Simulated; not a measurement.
# Calculated ¹⁴N nuclear quadrupole resonance for SnC₂S₂N₂

Cell: a structure deposited in the COD whose atoms were relaxed with PBE, the cell held.

Space group P-1 (No. 2); a = 4.8792, b = 5.6694, c = 10.1845 Å, α = 100.37°, β = 97.32°, γ = 93.22°.

| site | Wyckoff | site symmetry | x | y | z |
| --- | --- | --- | --- | --- | --- |
| Sn | 2i | 1 | 0.6773 | 0.1912 | 0.2430 |
| C3 | 2i | 1 | 0.3103 | 0.6018 | 0.1253 |
| C5 | 2i | 1 | 0.2990 | 0.2495 | 0.5025 |
| S7 | 2i | 1 | 0.2357 | 0.8642 | 0.0934 |
| S9 | 2i | 1 | 0.1240 | 0.2809 | 0.6291 |
| N11 | 2i | 1 | 0.3540 | 0.4088 | 0.1475 |
| N13 | 2i | 1 | 0.4176 | 0.2233 | 0.4075 |

One atom of each set is listed.

Computed with an electronic-structure code: DFT, r2SCAN, plane waves and PAW, scalar-relativistic, 500 eV cutoff, Γ-centred 6×5×3 k-points, Fermi–Dirac smearing 0.02 eV.

¹⁴N: I = 1, Q = 20.44 mb (year-2017 value). Static lattice, zero field.

(1) Predict the zero-field ¹⁴N lines of each site.

Answers

(1) For I = 1 the lines are ν± = (3/4)|C_Q|(1 ± η/3) and ν₀ = |C_Q|η/2.

| site | atoms | V_zz (10²¹ V/m²) | C_Q (MHz) | η | line frequencies (MHz) |
| --- | --- | --- | --- | --- | --- |
| N11 | 2 | -2.82 | -1.39 | 0.46 | 0.321, 0.884, 1.21 |
| N13 | 2 | -1.35 | -0.666 | 0.33 | 0.112, 0.444, 0.556 |

At N11 and N13 V_zz points along the shorter of its two bonds, to C (within 10°) in each case.

The largest force is 0.7 eV/Å, so the atoms aren't at the calculated equilibrium and relaxing them would move these values. Without spin–orbit coupling (the program notes it for Sn) the gradients can shift by some per cent, and by up to a factor of two, as the program warns.

Hardware: 1 thread of Arm Neoverse V2 (aarch64; 8 cores open to the job, memory cap 3.0 GiB, no GPU), a shared host with a load of 0.2 a core. Wall time 1.8 min, CPU time 1.8 min, peak memory 1.3 GiB.
